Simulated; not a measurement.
Total density of states per atom from PBEsol in a plane-wave PAW code, in 0.25 eV bins, energy from the valence-band maximum:

```
E (eV) | states/eV/atom
    -6.87 |  0.00
    -6.62 | ################ 1.03
    -6.37 | ############################## 1.96
    -6.12 | ######################### 1.64
    -5.87 | ############################# 1.89
    -5.62 | ## 0.15
    -5.37 | ######## 0.55
    -5.12 | ########## 0.65
    -4.87 | ########### 0.70
    -4.62 | ######### 0.61
    -4.37 | ######### 0.57
    -4.12 | ############ 0.77
    -3.87 | ######### 0.57
    -3.62 | ######### 0.58
    -3.37 | ########### 0.73
    -3.12 | ########### 0.71
    -2.87 | ########## 0.68
    -2.62 | ############ 0.76
    -2.37 | ######### 0.61
    -2.12 | ############ 0.78
    -1.87 | ########### 0.73
    -1.62 | ############# 0.82
    -1.37 | ############# 0.84
    -1.12 | ############### 0.96
    -0.87 | ################ 1.06
    -0.62 | ################ 1.04
    -0.37 | ############# 0.83
    -0.12 | ####### 0.45
     0.13 |  0.00
     0.38 |  0.00
     0.63 |  0.00
     0.88 |  0.00
     1.13 |  0.00
     1.38 |  0.00
     1.63 |  0.00
     1.88 |  0.00
     2.13 |  0.00
     2.38 |  0.00
     2.63 |  0.00
     2.88 |  0.02
     3.13 | #### 0.26
     3.38 | ####### 0.43
     3.63 | ######## 0.50
     3.88 | ############# 0.83
     4.13 | ########### 0.71
     4.38 | ########## 0.65
     4.63 | ###### 0.41
     4.88 | ### 0.21
     5.13 | # 0.06
     5.38 | ## 0.16
     5.63 | ## 0.16
     5.88 | ### 0.18
     6.13 | ## 0.13
     6.38 | ### 0.21
     6.63 | #### 0.29
     6.88 | ## 0.14
     7.13 | ##### 0.30
     7.38 | ##### 0.32
     7.63 | #### 0.28
```

Q: Pick the material that matches.
(A) Zn3InGaO6, R3m (Pearson symbol hR11)
(B) MgZn2O3, P-3m1 (Mg on 1a, Zn on 2d, O on 2d, O on 1b)
(C) CdWO4, P2/c (Cd on 2f, W on 2e, O on 4g, O on 4g)
(D) HfO2, fluorite

A: C, CdWO4, P2/c (Cd on 2f, W on 2e, O on 4g, O on 4g). Top 1 eV of the valence band: O 2p 92 %. Bottom 1 eV of the conduction band: W 5d 60 %, O 2p 26 %, Cd 5s 8 %. Projections are on Löwdin-orthogonalised atomic valence shells; empty p or d shells of many metals are not among them.

The workflow started from a Materials Project entry (that database holds measured and hypothetical structures alike); the Crystallography Open Database files this formula in space group No. 13, but the cells were not matched. Whether it is the stable phase at ambient conditions was not checked. Symmetry was held in the PBEsol relaxation; of distortions, only those at the zone centre were tested. No spin polarisation was allowed. No Hubbard U is applied. Scalar-relativistic: spin–orbit coupling is off unless named, which matters more the heavier the elements.

Potentials: the later of the program's two PAW sets.
